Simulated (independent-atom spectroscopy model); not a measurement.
Model calculation of the specular X-ray reflectivity by Parratt recursion with Névot-Croce roughness and Henke factors; no beam divergence or background; θ is the grazing angle of incidence, not 2θ. Photon energy 10000 eV (λ = 1.2398 Å).

Task: A film of IrO₂ lies on InP (density 4.81 g/cm³, roughness 0.57 nm). What thickness, density and surface roughness give this curve?

```
θ (°)  log₁₀ R
  0.1    -0.02
 0.15    -0.03
  0.2    -0.04
 0.25    -0.06
  0.3    -0.13
 0.35    -0.46
  0.4    -1.62
 0.45    -1.27
  0.5    -1.66
 0.55    -2.59
  0.6    -2.15
 0.65    -2.16
  0.7    -2.71
 0.75    -3.34
  0.8    -2.83
 0.85    -2.85
  0.9    -3.37
 0.95    -4.09
    1    -3.49
 1.05    -3.44
  1.1    -3.87
 1.15    -4.85
  1.2    -4.18
 1.25    -4.01
  1.3    -4.31
 1.35    -5.33
  1.4    -4.96
 1.45    -4.60
  1.5    -4.78
 1.55    -5.56
  1.6    -5.94
 1.65    -5.25
  1.7    -5.28
 1.75    -5.83
  1.8    -7.49
 1.85    -6.00
  1.9    -5.85
 1.95    -6.20
    2    -7.60
 2.05    -6.88
  2.1    -6.48
 2.15    -6.67
  2.2    -7.46
 2.25    -7.99
  2.3    -7.21
 2.35    -7.22
  2.4    -7.73
```

Result: The curve was made with thickness 16.1 nm, density 10.27 g/cm³ and roughness 0.67 nm. In a fit the fringe spacing fixes the thickness, the fringe contrast, and the critical angle where the film's is the higher one, the density, and the decay at high angle the roughness. Three successive clear minima on this grid, from 1.8° to 2.25°, give λ/(2Δsin θ) ≈ 16 nm without a refraction correction.
